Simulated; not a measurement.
# YF₅ and its competing phases

Level of theory: DFT PBE, scalar-relativistic, plane waves, PAW. Settings: cutoff 420 eV, Γ-centred meshes spaced at most about 0.3 Å⁻¹, and about 0.25 Å⁻¹ or finer for metals (2π included), Gaussian smearing. No spin polarisation.

Energies over the elements count from the elements' standard structures at the same level (F₂ as a molecule), with no fitted energy shifts.

Temperature and zero-point effects are left out.

The competitors are the elements and 1 reference phase of this chemical system (from databases or known types: YF3), relaxed at the same level; other known phases may be missing.

The candidate was reached from: random cell.

```cif
data_structure
_symmetry_space_group_name_H-M 'P4/mmm'
_symmetry_Int_Tables_number 123
_cell_length_a 4.8646
_cell_length_b 4.8646
_cell_length_c 4.3121
_cell_angle_alpha 90.000
_cell_angle_beta 90.000
_cell_angle_gamma 90.000
_cell_volume 102.04
loop_
_atom_site_label
_atom_site_type_symbol
_atom_site_symmetry_multiplicity
_atom_site_Wyckoff_symbol
_atom_site_fract_x
_atom_site_fract_y
_atom_site_fract_z
_atom_site_occupancy
Y1 Y 1 c 0.50000 0.50000 0.00000 1
F1 F 4 l 0.31117 0.00000 0.00000 1
F2 F 1 d 0.50000 0.50000 0.50000 1
```

Q: Where does it stand against these competitors?

A: Not stable. Its formation energy is -2.254 eV/atom. The lowest competing mixture at this composition is this:

```tsv
phase	space group	source	share of atoms	ΔE_f (eV/atom)
F₂ gas	-	element	0.3333	0.000
YF3	Pnma (No. 62)	COD	0.6667	-4.114
```

The mixture lies at -2.743 eV/atom, and the candidate lies 0.49 eV/atom above it. The candidate matches no cell in the subsets of the Crystallography Open Database and the Materials Project at hand. Such a cell could exist only far from equilibrium.
